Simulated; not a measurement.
# Property card for TaRe$_{3}$

TaRe₃:
```yaml
crystal:
  lattice:
    - [-1.97697, 1.97697, 3.97689]
    - [1.97697, -1.97697, 3.97689]
    - [1.97697, 1.97697, -3.97689]
  atoms:
    - { symbol: Re, position: [0.50000, 0.50000, 0.00000] }
    - { symbol: Re, position: [0.75000, 0.25000, 0.50000] }
    - { symbol: Re, position: [0.25000, 0.75000, 0.50000] }
    - { symbol: Ta, position: [0.00000, 0.00000, 0.00000] }
```

Space group I4/mmm (No. 139); conventional cell a = 3.9539 Å, b = 3.9539 Å, c = 7.9538 Å, α = 90.00°, β = 90.00°, γ = 90.00°.

Method: DFT-r²SCAN with PAW potentials. Structure relaxed to zero pressure with the same functional. Other levels are named where they apply.

Cell and energy:

```yaml
volume_per_atom: 15.54 Å³
density: 19.75 g/cm³
Formation energy from the elements (no fitted shifts): 0.089 eV/atom
```

Electronic structure:

```yaml
electronic_character: metallic (no gap)
Density of states at the Fermi level: 0.93 states/eV per atom (mean over ±0.08 eV)
Gap with spin–orbit coupling: none (metallic)
```

Mechanics:

```yaml
Bulk modulus (Birch–Murnaghan fit): 326 GPa
Pressure derivative B′: 4.2
```

Charges:

```yaml
bader_charges: Re -0.42 to -0.37, Ta +1.21 e
```

A made-up cell: these elements were put on the sites of a structure type; neither database checked (COD, Materials Project) lists it. Its standing as an ambient phase is unchecked. Symmetry was held in the r²SCAN relaxation; whether a distortion lowers the energy is not shown. No spin polarisation was allowed. Axis ratios of metals converge slowly with the k-mesh, so a and c are less sure than the volume. The references are the lowest solids computed at this level, not always the standard phases. Scalar-relativistic: spin–orbit coupling is off unless named, which matters more the heavier the elements.

Potentials: the earlier of the program's two PAW sets. The files were generated under PBE; for other functionals the program regenerates the frozen cores, and for LDA and PBEsol the local potential too.
